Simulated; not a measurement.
Mo2ZrC2O2:
```yaml
crystal:
  lattice:
    - [3.02348, 0.00000, 0.00000]
    - [-1.51174, 2.61841, 0.00000]
    - [0.00000, 0.00000, 42.00000]
  atoms:
    - { symbol: O, position: [0.66667, 0.33333, 0.40728] }
    - { symbol: Mo, position: [0.33333, 0.66667, 0.43534] }
    - { symbol: C, position: [0.66667, 0.33333, 0.46526] }
    - { symbol: Zr, position: [0.00000, 0.00000, 0.50000] }
    - { symbol: C, position: [0.33333, 0.66667, 0.53474] }
    - { symbol: Mo, position: [0.66667, 0.33333, 0.56466] }
    - { symbol: O, position: [0.33333, 0.66667, 0.59272] }
```
The layer is periodic in x and y and isolated along z.

Relaxed with PBE.

Q: All from DFT-PBE with PAW potentials, unless another level is named. Give the highest zone-centre frequency.

A: 753 cm⁻¹.

Q: What about the dynamical stability at Γ?

A: no clearly imaginary mode.

Space group P-3m1 (ordered double-metal MXene-type). The layer was typed in or built on a layer type; whether it exists free-standing was not checked. The PBE relaxation kept the symmetry of its start. No spin polarisation was allowed. No Hubbard U is applied. A small band overlap can be real or an error of a semilocal functional. As this level gives no gap, phonon frequencies hold no LO–TO term and depend on the k-mesh and smearing (Fermi–Dirac, 0.1 eV here).

Potentials: the later of the program's two PAW sets.
